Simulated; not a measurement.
TiGe2 (P6/mmm), relaxed with PBE+D3(BJ) (plane waves, PAW): a = b = 4.582 Å, c = 2.637 Å, α = β = 90.00°, γ = 120.00°.

| Quantity | Value |
|---|---|
| ΔH_f (eV/atom) | -0.16 |

Problem. The same phase is relaxed and computed with r²SCAN+D4 in the same code. What are the cell and these values now?

Solution. a = 4.6105 Å, b = 4.6105 Å, c = 2.6286 Å, α = 90.00°, β = 90.00°, γ = 120.00°.

* **ΔH_f (eV/atom)**: -0.06

Constructed cells (a structure type filled with these elements, in neither database checked): TiGe2, P6/mmm (Ti on 1a, Ge on 2d). All cells were relaxed under the symmetry of their starts (and spin orders); stability against distortions was not tested throughout. Rows with no word on spin ran without spin polarisation. Scalar-relativistic: spin–orbit coupling is off unless named, which matters more the heavier the elements.

Potentials: the earlier of the program's two PAW sets.

The program is a plane-wave DFT code.

Formation energies count from the lowest solids of the elements computed at the same level, not from gases.
